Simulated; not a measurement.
hypothetical WGe (rock salt)

```
CELL_PARAMETERS angstrom
      0.00000     5.09767     5.09767
      2.54883     2.54883     5.09767
      2.54883     2.54883     0.00000
ATOMIC_POSITIONS crystal
  Ge 0.00000 0.00000 0.00000
  Ge 0.50000 0.00000 0.00000
  W  0.00000 0.50000 0.50000
  W  0.50000 0.50000 0.50000
```

The atoms are displaced by Q × the pattern below (from a DFPT mode at X = (0.5, 0.5, 0.0), largest move 1; Q in Å), at fixed cell. (q is in reciprocal vectors of the primitive cell; the cell shown is doubled to hold the pattern.)

| atom | x | y | z |
|---|---|---|---|
| Ge1 | 0.000 | 0.000 | 0.881 |
| Ge2 | 0.000 | 0.000 | -0.881 |
| W3 | 0.000 | 0.000 | 1.000 |
| W4 | 0.000 | 0.000 | -1.000 |

The numbers are results of PBEsol (plane waves to 420 eV, PAW, scalar-relativistic), not measurements. k mesh 16×16×16 (Γ-centred), Fermi-Dirac smearing 0.05 eV. The energy includes the smearing's −TS. With partly filled bands, energies and forces of such displacements shift with the k mesh and the smearing. Spin-orbit coupling is left out, though W is heavy. WGe is run without spin polarisation. WGe was placed on the rocksalt prototype; in this space group it isn't among the measured cells at hand, so it is a hypothetical phase, unless it forms under other conditions. WGe was relaxed with its symmetry unable to fall. The zero of ΔE is the undisplaced structure. The last digit holds for this mesh only.

```csv
Q (Å),ΔE (meV/cell)
-0.660,-1813.9
-0.550,-1800.9
-0.440,-1523.9
-0.330,-1071.1
-0.220,-601.3
-0.110,-184.7
0.000,0.0
0.110,-184.7
0.220,-601.3
0.330,-1071.1
0.440,-1523.9
0.550,-1800.9
0.660,-1813.9
```

Problem. Is this a single well or a double well?

Solution. A double well: the undisplaced structure is a maximum between two minima.

Problem. By a smooth curve through the points, how far does the most displaced atom move to reach the deepest minimum?

Solution. 0.61 Å from zero.

Problem. By a smooth curve, how deep is the well, measured from the undisplaced structure?

Solution. 1852 meV/cell, cell held fixed.

Problem. What harmonic wavenumber does the curvature at Q = 0 give?

Solution. About 140i cm⁻¹. By second differences, E″ = -32.43 eV/Å², M = Σ mᵢ|uᵢ|² = 480.3 u, ν̃ = 521.5·√(|E″|/M), imaginary since E″ < 0.

(For displaced atoms, the force is minus the slope of the energy, and its curvature is a force constant, which sets phonon frequencies.)
